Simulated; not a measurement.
MoP (WC type, space group P-6m2)

```
MoP
1.0
    3.23497     0.00000     0.00000
   -1.61748     2.80157     0.00000
    0.00000     0.00000     3.18157
Mo P
1 1
Direct
  0.00000   0.00000   0.00000
  0.66667   0.33333   0.50000
```

Equation-of-state scan: isotropic scaling of the cell above, V₀ being its volume. Symmetry pins the atoms to their sites.

Level of theory: r2SCAN (plane waves to 500 eV, PAW, scalar-relativistic). k mesh 17×17×15 (Γ-centred), Fermi-Dirac smearing 0.05 eV. The energy includes the smearing's −TS. Stress and pressure are positive under compression. With the shape held, the modulus is that of even scaling; a crystal free to change shape is softer. MoP is run without spin polarisation. MoP was relaxed with its symmetry unable to fall. The zero of ΔE is the relaxed starting cell. The last digit holds for this mesh only.

| V (Å³/atom) | ΔE (meV/atom) |
|---|---|
| 13.552 | 42.2 |
| 13.725 | 26.4 |
| 13.898 | 14.5 |
| 14.071 | 6.3 |
| 14.244 | 1.5 |
| 14.417 | 0.0 |
| 14.590 | 1.5 |
| 14.763 | 5.8 |
| 14.936 | withheld |
| 15.109 | 22.2 |
| 15.282 | 34.0 |

Problem. Fit a third-order Birch-Murnaghan form (E₀, V₀, B₀, B₀′ free) to the given rows and predict ΔE at V = 14.936.

Solution. Least squares on the 10 given rows: ΔE = E₀ + (9V₀B₀/16)·y²·[2 + (B₀′ − 4)y], y = (V₀/V)^(2/3) − 1, with V₀ = 14.417 Å³/atom, B₀ = 233.1 GPa (160.2 GPa = 1 eV/Å³; the term in eV is multiplied by 1000), B₀′ = 4.46, E₀ = 0.00 meV/atom; root-mean-square residual 0.03 meV/atom. At 14.936 the fit gives 12.7 meV/atom; the calculation gives 12.7 meV/atom, the same to the digits shown. For the pressure the fit gives -7.6 GPa against the computed -7.6 GPa.

(Under strain, the slope of the energy per volume gives the stress and its curvature an elastic modulus.)
